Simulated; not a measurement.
SiO2:
```cif
data_O8Si4
_chemical_formula_sum 'Si4 O8'
_space_group_name_H-M_alt 'P41212'
_space_group_IT_number 92
_space_group_name_Hall 'P 4abw 2nw'
_cell_length_a 4.98032
_cell_length_b 4.98032
_cell_length_c 6.91810
_cell_angle_alpha 90.000
_cell_angle_beta 90.000
_cell_angle_gamma 90.000
loop_
_atom_site_label
_atom_site_type_symbol
_atom_site_symmetry_multiplicity
_atom_site_Wyckoff_symbol
_atom_site_fract_x
_atom_site_fract_y
_atom_site_fract_z
_atom_site_occupancy
Si1 Si 4 a 0.30233 0.30233 0.00000 1
O1 O 8 b 0.23822 0.10904 0.18132 1
```

Relaxed at zero pressure with DFT-r²SCAN with PAW potentials.

The volume is lowered by 3 % and shape and atoms relax at that volume. What pressure results, and how do the axes share the change?

0.5 GPa; a -0.9 %, b -0.9 %, c -1.3 %; the energy rises by 1 meV/atom.

The gap sampled on the k-mesh is 6.35 eV before. And after?

6.41 eV.

Give the new structure.


Space group P4₁2₁2 (No. 92); a = 4.937 Å, b = 4.937 Å, c = 6.829 Å, α = 90.00°, β = 90.00°, γ = 90.00°

| atom | site | symmetry | x | y | z |
|---|---|---|---|---|---|
| Si | 4a | ..2 | 0.3072 | 0.3072 | 0.0000 |
| O | 8b | 1 | 0.2362 | 0.1185 | 0.1860 |

The phase is kept; no other phase was compared at this pressure.

Space group P4_12_12. The cell was relaxed with r²SCAN under the symmetry of its start.

Potentials: the later of the program's two PAW sets.
